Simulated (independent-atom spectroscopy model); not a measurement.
Calculated for a thin film: kinematic factor at the mean atomic weight, Rutherford cross section in the laboratory frame with L'Ecuyer screening, area = atoms × cross section. Energy loss, isotope splitting and nuclear resonances are left out, resolution is ideal, and atoms about as light as the ion give no peak. Conditions: 0.3 MeV ¹H ions, scattering angle 160°.

Problem. Which composition gives this spectrum?

| energy (keV) | relative intensity |
| --- | --- |
| 290.3 | 44.9 |
| 291.7 | 100.0 |

In this model the signal per atom, relative to the largest, is 0.748 for the peak at 290.3, 1.00 for the peak at 291.7.

A. CeSn₃
B. Ce₃Sn₅
C. Ce₅Sn₃
D. Ce₃Sn

Solution. C. Assignments: 290.3 Sn, 291.7 Ce. Intensity over signal per atom gives Sn 44.9/0.748 ≈ 60, Ce 100.0/1.00 ≈ 100, in the ratio 3 : 5.
